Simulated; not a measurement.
With DFT-r²SCAN with PAW potentials, SnSe in the zinc blende structure (F-43m) relaxes to a = 6.727 Å. Se has 4 nearest neighbours from 2.91 Å (tetrahedral); Sn has 4 nearest neighbours from 2.91 Å (tetrahedral). Its formation energy from the elements is -0.12 eV/atom, with no fitted shifts.

Electronic character: no gap, with almost no states at the Fermi level (zero-gap or semimetallic). HSE06 on the same cell gives 0.30 eV (a hybrid on a coarse mesh can open a false gap in a semimetal). Gap from r²SCAN with spin–orbit coupling: none (metallic).

An equation-of-state fit gives a bulk modulus of 33.1 GPa. The relaxed-ion elastic constants in GPa are C11 = 30.7, C12 = 33.4, C44 = -14.7. Bader charges are Se -0.89, Sn +0.89 e.

The start of the workflow was typed in or built on a structure type; neither database checked (COD, Materials Project) lists it. It is not the phase usual at ambient conditions (space group No. 62). The cell was relaxed with r²SCAN under the symmetry of its start. At this level the phase is mechanically unstable. A small band overlap can be real or an error of a semilocal functional. As this level gives no gap, shear constants depend on the k-mesh and smearing (Fermi–Dirac, 0.1 eV here). The references are the lowest solids computed at this level, not always the standard phases. Scalar-relativistic: spin–orbit coupling is off unless named, which matters more the heavier the elements.

Potentials: the earlier of the program's two PAW sets. The files were generated under PBE; for other functionals the program regenerates the frozen cores, and for LDA and PBEsol the local potential too.
